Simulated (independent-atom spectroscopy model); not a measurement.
Angle-resolved photoemission from 2.5 nm Cu on Si

Model calculation of the angle-resolved photoelectron peak ratio of a uniform film on a substrate, with effective attenuation lengths from TPP-2M inelastic mean free paths (nominal band gaps) corrected for elastic scattering by the single-scattering albedo, Dirac-Hartree-Slater cross sections, magic-angle geometry in the dipole approximation. Angles are from the surface normal. Film Cu (8.73 g/cm³) on Si (2.33 g/cm³), photon energy 5414.7 eV, peaks Cu 2s (film) and Si 1s (substrate).

Attenuation lengths: 4.44 nm for the film peak in the film, 3.75 nm for the substrate peak in the film and 6.42 nm in the substrate.

The ratio is R = R∞·[1 − exp(−d/(L_f cos θ))]/exp(−d/(L_s cos θ)), with L_f and L_s the first two lengths and R∞ = 0.8351 the ratio of the bulk signals, which holds the third.

```
emission angle (°)  film/substrate ratio
                 0                 0.700
                10                 0.715
                20                 0.764
                30                 0.861
                40                  1.04
                45                  1.18
                50                  1.37
                55                  1.67
```
